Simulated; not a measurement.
NaSnN in space group P6_3mc (No. 186; Sn on 2a, Na on 2b, N on 2b), PBE (plane waves, PAW), all energies at zero smearing, with the estimated change up to a 700 eV cutoff added, with one set of potentials and settings (totals compare only within such a set). Cell of 6 atoms (2 Sn, 2 Na, 2 N): -15789.704 eV.

```csv
element,reference phase,E (eV/atom)
Sn,"Fd-3m, 2 atoms in the cell",-6024.2128
Na,"P6_3/mmc, 2 atoms in the cell",-1486.4171
N,"Pa-3, 8 atoms in the cell",-384.0325
```

Formation energy per atom, worked out: (-15789.704 − 2×(-6024.2128) − 2×(-1486.4171) − 2×(-384.0325))/6 = -0.063 eV/atom (-6 kJ per mol of atoms), at 0 K, without zero-point energy or fitted corrections.

The workflow started from an entry of the Crystallography Open Database (COD, 220 K). Its standing as an ambient phase is unchecked. Symmetry was held in the PBE relaxation; whether a distortion lowers the energy is not shown. The references are the lowest solids computed at this level, not always the standard phases (solids in place of the gases). Scalar-relativistic: spin–orbit coupling is off unless named, which matters more the heavier the elements.

Potentials: the later of the program's two PAW sets.
